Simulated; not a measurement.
Input:

Input:
```yaml
crystal:
  lattice:
    - [-1.5116411545, 1.5116411545, 5.276366698]
    - [1.5116411545, -1.5116411545, 5.276366698]
    - [1.5116411545, 1.5116411545, -5.276366698]
  atoms:
    - { symbol: Ti, position: [0.6636325054, 0.6636325054, 0.0] }
    - { symbol: Ti, position: [0.3363674946, 0.3363674946, 0.0] }
    - { symbol: Zn, position: [0.0, 0.0, 0.0] }
kpoints:
  mp_grid: { grid: [19, 19, 19] }
  band_path:
    path:
      - [[0.0, 0.0, 0.0], [0.0, 0.0, 0.5], [0.25, 0.25, 0.25], [0.0, 0.5, 0.0], [0.0, 0.0, 0.0], [0.5, 0.5, -0.5], [0.2705195334, 0.7294804666, -0.2705195334]]  # Γ-X-P-N-Γ-M-S
      - [[-0.2705195334, 0.2705195334, 0.2705195334], [0.0, 0.0, 0.0]]  # S_0-Γ
      - [[0.0, 0.0, 0.5], [-0.0410390669, 0.0410390669, 0.5]]  # X-R
      - [[0.5, 0.5, -0.0410390669], [0.5, 0.5, -0.5]]  # G-M
    npoints: 12
hamiltonian:
  xc: r2scan
  pseudopotentials: { kind: paw }
scf:
  n_extra_bands: 8
  convergence: { dr2_threshold: 0.0000000001 }
  occupations: { method: gaussian, width: 0.1 }
checkpoint: { write: metal.run }
output:
  forces: true
  stress: true
  eigenvalues: true
  cutoff_correction: 700 eV
  dos:
    e_range: [-15.0, 12.0]
    de: 0.05
    nscf_kmesh: { grid: [29, 29, 29] }
    projected: { site_lists: { cell: [Ti, Zn] } }
```

Output (shortened):

```
basis.fft_grid_basis auto: the FFT boxes are laid along the combinations [[1, 0, 1], [0, 1, 1], [0, 0, 1]] of the cell's own vectors, 3.023, 3.023 and 5.693 Å …
Pseudopotential: Ti, paw, valence charge 12
Pseudopotential: Zn, paw, valence charge 12
Functional definition: r2SCAN
Crystal: 3 atoms, lattice volume = 48.227 Å³
Basis set: ecut = 500 eV, 1215 PW (Γ), FFT grids on a1+a3, a2+a3, a3, exchange–correlation on 96×96×180 points (64 copies of the dense FFT grid, shifted against one another)
Bands: 26, of which v1, the nominal top of the filled ones, is band 18 counted from 1 (17 counted from 0)
Symmetry: 16 space group operations
Space group: I4/mmm (ITA 139), of the structure as read, at distance tolerance 3.6e-5 Å
k-points: 550 of 6859
SCF iter   1: F=—  HF=-8335.003278 eV  |F-HF|=—  |Δ(HF+E_count)|=         —  Δρ=2.37e-2  dr2=3.16e-1  dr2_τ=1.79e-2  ethr=1.77e-3  ⟨swp⟩=4.9  Hψ=62563  notcnv=0
preconditioner: auto → Kerker (q_TF=auto, 2.599 Å⁻¹)
SCF iter   2: F=—  HF=-8334.997558 eV  |F-HF|=—  |Δ(HF+E_count)|=   5.72e-3  Δρ=5.22e-3  dr2=1.71e-2  dr2_τ=2.04e-3  ethr=8.77e-4  ⟨swp⟩=2.0  Hψ=27432  notcnv=0  defer=1062
SCF iter   3: F=—  HF=-8334.992404 eV  |F-HF|=—  |Δ(HF+E_count)|=   5.15e-3  Δρ=4.44e-3  dr2=1.21e-2  dr2_τ=2.51e-4  ethr=4.74e-5  ⟨swp⟩=2.0  Hψ=19943  notcnv=0  defer=1062
SCF iter   4: F=—  HF=-8334.991372 eV  |F-HF|=—  |Δ(HF+E_count)|=   1.03e-3  Δρ=1.74e-3  dr2=1.56e-3  dr2_τ=1.30e-4  ethr=3.36e-5  ⟨swp⟩=2.0  Hψ=18398  notcnv=0  defer=1062
SCF iter   5: F=—  HF=-8334.991843 eV  |F-HF|=—  |Δ(HF+E_count)|=   4.71e-4  Δρ=6.23e-4  dr2=1.02e-4  dr2_τ=3.02e-6  ethr=4.35e-6  ⟨swp⟩=2.0  Hψ=24202  notcnv=0  defer=1033
SCF iter   6: F=—  HF=-8334.991890 eV  |F-HF|=—  |Δ(HF+E_count)|=   4.70e-5  Δρ=8.50e-5  dr2=3.15e-6  dr2_τ=1.48e-7  ethr=2.83e-7  ⟨swp⟩=2.0  Hψ=18519  notcnv=0  defer=1033
SCF iter   7: F=—  HF=-8334.991891 eV  |F-HF|=—  |Δ(HF+E_count)|=   8.93e-7  Δρ=3.76e-5  dr2=4.90e-7  dr2_τ=9.10e-9  ethr=8.74e-9  ⟨swp⟩=2.0  Hψ=18916  notcnv=0  defer=1033
SCF iter   8: F=—  HF=-8334.991891 eV  |F-HF|=—  |Δ(HF+E_count)|=   1.29e-7  Δρ=7.70e-6  dr2=3.68e-8  dr2_τ=8.32e-10  ethr=1.36e-9  ⟨swp⟩=2.1  Hψ=17274  notcnv=0  defer=1033
SCF iter  11: F=-8334.991891 eV  HF=-8334.991891 eV  |F-HF|=2.91e-11  |Δ(HF+E_count)|=  3.27e-11  Δρ=2.78e-7  dr2=4.87e-11  dr2_τ=2.31e-12  ethr=1.00e-12  ⟨swp⟩=8.2  Hψ=56044  notcnv=0
SCF 1 converged in 11 iterations: F = -8334.991891 eV  dr2 = 4.87e-11
NSCF: frozen V_eff on 112 k-points
NSCF: frozen V_eff on 1800 k-points
SCF converged after 11 iterations
Free energy (F): -8334.991891 eV
Harris-Foulkes:  -8334.991891 eV  (|F-HF|=2.91e-11)
Internal energy: -8334.978647 eV  (E = F + TS)
E sigma→0 (E₀):  -8334.985269 eV
Entropy (-TS):   -0.013244 eV (-4.415 meV/atom)
Estimated correction to a cutoff of 700 eV: -0.005907 eV
Fermi energy:    12.969559 eV
--- Per-component energies (eV) ---
  E_band       = -279.886827
  E_kinetic    = 675.017085
  E_local      = -3094.756696  (includes V_loc(G=0)·N_el)
  E_nonlocal   = 624.056253
  E_hartree    = 1286.570003
  E_xc         = -311.649511
  E_vxc        = -322.211794  (∫ρ·V_xc dr)
  E_paw        = -3955.397993  (= ΣΔE_a)
  E_vpaw       = -756.769692  (= ΣTr[D̂ρ^β])
  E_aug_tail   = 0.000133  (compensation charges beyond the density's cutoff)
  E_vtau       = 21.638053  (kinetic-family band-sum trace: ∫τ·v_τ [+ j·A + Jᵃ·Aᵃ] dr)
  E_ewald      = -3558.128389
  E_core_change = -0.689533  (= ΣΔE_core)
  E_smearing   = -0.013244  (= −TS)
  E_closure    =  0.000000  (closes the sum)
  Σ components = -8334.991891   (vs F -8334.991891, Δ=0.00e0)
  [band-id]    e_kinetic+e_local+e_nonlocal+2·e_hartree+e_vxc+e_vpaw+e_augmentation_tail+e_vtau = -279.886652   (vs E_band -279.886827, Δ=1.76e-4)
--- Forces (eV/Å), atoms counted from 1 ---
  atom   1  Ti     0.00000000     0.00000000    -0.00065701
  atom   2  Ti     0.00000000     0.00000000     0.00065701
  atom   3  Zn     0.00000000     0.00000000     0.00000000
  max |Σ_I F_I| component: 1.91e-17 eV/Å
--- Stress (GPa, compression-positive) ---
        0.007867       0.000000       0.000000
        0.000000       0.007867       0.000000
        0.000000       0.000000       0.009988
  P = ⅓ Tr σ = 0.0086 GPa (0.086 kbar)
--- Band table (eV; the first three rows and the last of 550) ---
  k-point 0: bands = ["-46.3736", "-46.2488", "-21.7104", "-21.4585", "-21.4585", "-21.3282", "-21.2622", "-21.2622", "4.5337", "5.3452", "5.5042", "5.7950", "5.7950", "5.9109", "9.5663", "11.1510", "11.4521", "13.4091", "14.2055", "14.2055", "15.1233", …
  k-point 1: bands = ["-46.3705", "-46.2490", "-21.7083", "-21.4716", "-21.4663", "-21.3179", "-21.2720", "-21.2669", "4.6371", "5.3600", "5.5197", "5.7848", "5.7868", "5.8998", "9.6633", "11.1705", "11.4962", "13.3825", "14.1131", "14.1740", "14.6929", …
  k-point 2: bands = ["-46.3615", "-46.2495", "-21.7028", "-21.4996", "-21.4890", "-21.2997", "-21.2981", "-21.2805", "4.9384", "5.4040", "5.5639", "5.7564", "5.7633", "5.8703", "9.9426", "11.2247", "11.6215", "13.2967", "13.9381", "14.0925", "14.2557", …
  k-point 549: bands = ["-46.3693", "-46.2516", "-21.6702", "-21.4764", "-21.4590", "-21.3618", "-21.2658", "-21.2604", "5.0961", "5.3446", "5.7772", "5.7920", "5.8098", "5.9056", "7.5486", "11.4818", "11.5656", "13.4687", "13.7695", "13.8083", "15.1676", …
```

Cost: around 4 core-minutes (rough) on shared cores.

The workflow started from a Materials Project entry (that database holds measured and hypothetical structures alike); the Crystallography Open Database copy checked does not list it. Whether it is the stable phase at ambient conditions was not checked. The cell was relaxed with r²SCAN under the symmetry of its start; its stability against distortions is not shown here. No spin polarisation was allowed.

Potentials: the later of the program's two PAW sets.

The program is a plane-wave DFT code.
